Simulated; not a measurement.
# Data sheet: MoN (DFT)

MoN:
```
CELL_PARAMETERS angstrom
      2.83117     0.00000     0.00000
     -1.41559     2.45187     0.00000
      0.00000     0.00000     5.63608
ATOMIC_POSITIONS crystal
  Mo 0.00000 0.00000 0.00000
  Mo 0.00000 0.00000 0.50000
  N  0.66667 0.33333 0.25000
  N  0.33333 0.66667 0.75000
```

Space group P6_3/mmc (No. 194), NiAs type; conventional cell a = 2.831 Å, b = 2.831 Å, c = 5.636 Å, α = 90.00°, β = 90.00°, γ = 120.00°.

Method: PBEsol (plane waves, PAW). Geometry: relaxed at this level of theory. Other levels are named where they apply.

**Cell and energy**

Volume per atom: 9.78 Å³
Density: 9.33 g/cm³
Formation energy from the elements (no fitted shifts): -590 meV/atom

**Electronic structure**

- Electronic character: metallic (no gap)
- Density of states at the Fermi level: 0.46 states/eV per atom (mean over ±0.08 eV)
- Gap with spin–orbit coupling: none (metallic)

**Mechanics**

- Bulk modulus (Birch–Murnaghan fit) = 377 GPa
- Pressure derivative B′ = 4.4
- Elastic constants (relaxed ions, GPa) = C11 = 620, C12 = 223, C13 = 239, C33 = 826, C44 = 297
- Mechanical stability = stable (all eigenvalues of C positive)
- Hill bulk and shear moduli = 382 and 245 GPa
- Young's modulus = 606 GPa
- Poisson's ratio = 0.24
- Debye temperature from the elastic constants = 791 K

**Charges**

- Bader charges = Mo +1.40, N -1.40 e

The workflow started from a Materials Project entry (that database holds measured and hypothetical structures alike); the Crystallography Open Database copy checked does not list it. COD files the formula under space group No. 186, so this cell is another polymorph or a model. Its standing as an ambient phase is unchecked. Symmetry was held in the PBEsol relaxation; its stability against distortions is not shown here. The run is not spin-polarised. As this level gives no gap, shear constants depend on the k-mesh and smearing (Fermi–Dirac, 0.1 eV here). On the denser mesh and wider smearing of the elastic run this cell carries a stress of 0.7 GPa. The references are the lowest solids computed at this level, not always the standard phases (solids in place of the gases). Scalar-relativistic: spin–orbit coupling is off unless named, which matters more the heavier the elements.

Potentials: the later of the program's two PAW sets.
